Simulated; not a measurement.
Consider the following.

Relaxed MgF2 (rutile):

```
MgF2
1.0
    9.11096     0.00000     0.00000
    4.55548     4.55548     0.00000
    0.00000     0.00000     3.01201
Mg F
4 8
Direct
  0.00000   0.50000   0.50000
  0.50000   0.50000   0.50000
  0.00000   0.00000   0.00000
  0.50000   0.00000   0.00000
  0.30298   0.19702   0.50000
  0.80298   0.19702   0.50000
  0.69702   0.80298   0.50000
  0.19702   0.80298   0.50000
  0.00000   0.30298   0.00000
  0.50000   0.30298   0.00000
  0.00000   0.69702   0.00000
  0.50000   0.69702   0.00000
```

The atoms are displaced by Q × the pattern below (from a DFPT mode at M = (0.5, 0.5, 0.0), largest move 1; Q in Å), at fixed cell. It is one choice among 2 degenerate patterns. (q is in reciprocal vectors of the primitive cell; the cell shown is doubled to hold the pattern.)

| atom | x | y | z |
|---|---|---|---|
| Mg1 | -0.003 | -0.049 | 0.000 |
| Mg2 | 0.003 | 0.049 | 0.000 |
| Mg3 | 0.435 | -0.432 | 0.000 |
| Mg4 | -0.435 | 0.432 | 0.000 |
| F5 | -0.118 | 0.032 | 0.000 |
| F6 | 0.118 | -0.032 | 0.000 |
| F7 | -0.118 | 0.032 | 0.000 |
| F8 | 0.118 | -0.032 | 0.000 |
| F9 | 0.703 | -0.712 | 0.000 |
| F10 | -0.703 | 0.712 | 0.000 |
| F11 | 0.703 | -0.712 | 0.000 |
| F12 | -0.703 | 0.712 | 0.000 |

Method: LDA (plane waves to 420 eV, PAW, scalar-relativistic). k mesh 7×7×11 (Γ-centred), Fermi-Dirac smearing 0.05 eV. E stands for the smeared free energy. MgF2 was relaxed with its symmetry unable to fall. The relaxation of MgF2 began in Pnnm and ended in this group. ΔE is measured from the undisplaced structure.

The scan covers Q from -0.280 to 0.280 Å in 13 points.

**Question.** Which space group does the distorted structure have?

**Answer.** P2/m (No. 10), lowered from P4_2/mnm.

**Question.** What is the energy change at Q = 0.280 Å?

**Answer.** 678 meV/cell.

**Question.** What harmonic wavenumber does the curvature at Q = 0 give?

**Answer.** 218 cm⁻¹.

(For displaced atoms, the force is minus the slope of the energy, and its curvature is a force constant, which sets phonon frequencies.)
